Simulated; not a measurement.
An input (plane waves, PAW) for AcP (antiNiAs structure) that has something wrong with it:

```yaml
crystal:
  lattice:
    - [4.327024938206, 0.0, 0.0]
    - [-2.163512469103, 3.747313519295, 0.0]
    - [0.0, 0.0, 7.5546904759]
  atoms:
    - { symbol: ac, position: [0.3333333333333, 0.6666666666667, 0.25] }
    - { symbol: Ac, position: [0.6666666666667, 0.3333333333333, 0.75] }
    - { symbol: P, position: [0.0, 0.0, 0.0] }
    - { symbol: P, position: [0.0, 0.0, 0.5] }
basis:
  ecutwfc: 600
  ecutrho_ratio: 5
kpoints:
  mp_grid: { grid: [10, 10, 6] }
hamiltonian:
  xc: pbe
scf:
  occupations: { method: gaussian, width: 0.05 }
  max_iter: 50
output:
  forces: true
  stress: true
```

Launched as:
```sh
dft run input.yaml --threads 2 --pin off --max-ram 3072MiB --backend cpu --events-out ev --progress --plain --runs-dir out
```

Problem. What is wrong with it?

Solution. An unknown element. Against the sound input: crystal.atoms[0].symbol: "Ac" → "ac" (the cap on iterations is only a precaution).

What the program printed:

```
Error: YAML parse error: error: line 7 column 17: `ac` is not an element symbol (H … Og, case-exact)
```

The input was refused before any iteration. It ran for 0.02 s on 2 threads of Arm Neoverse V1, on a shared host, peak memory 0.02 GiB. The run before the change (PBE, 600 eV, 10×10×6 mesh) gave:

| run | P (GPa) | gap on the mesh (eV) | cell moment (μB) | largest force component (eV/Å) |
| --- | --- | --- | --- | --- |
| sound | 0.0 | metal | – | 0.000 |

The start was a prototype's sites filled with these elements, not a measured cell.
